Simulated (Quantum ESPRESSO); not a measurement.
Electric field gradients in CaCl2

```xyz
6
Lattice="6.4052 0.0000 0.0000 0.0000 6.4052 0.0000 0.0000 0.0000 4.1843" Properties=species:S:1:pos:R:3 pbc="T T T"
Ca     3.2026     3.2026     2.0922
Ca     0.0000     0.0000     0.0000
Cl     4.4632     4.4632     0.0000
Cl     1.9421     1.9421     0.0000
Cl     5.1447     1.2606     2.0922
Cl     1.2606     5.1447     2.0922
```
The cell comes from the Materials Project (a computed structure). It is CaCl2 in P4₂/mnm; whether this form has been observed was not checked. Stability against distortions was not tested.

Principal values are ordered |Vxx| ≤ |Vyy| ≤ |Vzz|, η = (Vxx − Vyy)/Vzz, and C_Q = eQVzz/h is given by its size. Cores are frozen. Against all-electron runs on small test molecules, this scheme's |Vzz| missed by −3 to −9 % on Cl. Ca had no test against all-electron runs. Where η passes 0.9 the sign of Vzz means little. Static lattice: thermal averaging is not included.

Quadrupole moments taken as inputs (sizes, barn, from the tables of PySCF and pymatgen): ⁴³Ca 0.0408, ³⁵Cl 0.0817.

What do the calculations give at each independent site (field gradients by the PAW reconstruction of the field gradient on a scalar-relativistic PBE ground state (a modified build of Quantum ESPRESSO, JTH datasets), 25 Ha, k-mesh 4×4×6 through Γ)?


| site | site symmetry | Vzz (10²¹ V/m²) | η_Q | ∣C_Q∣ (MHz) |
|---|---|---|---|---|
| Ca (atoms 1, 2) | mmm | -0.80 | 0.92 | 0.79 (⁴³Ca) |
| Cl (atoms 3, 4, 5, 6) | m2m | -5.11 | 0.45 | 10.1 (³⁵Cl) |
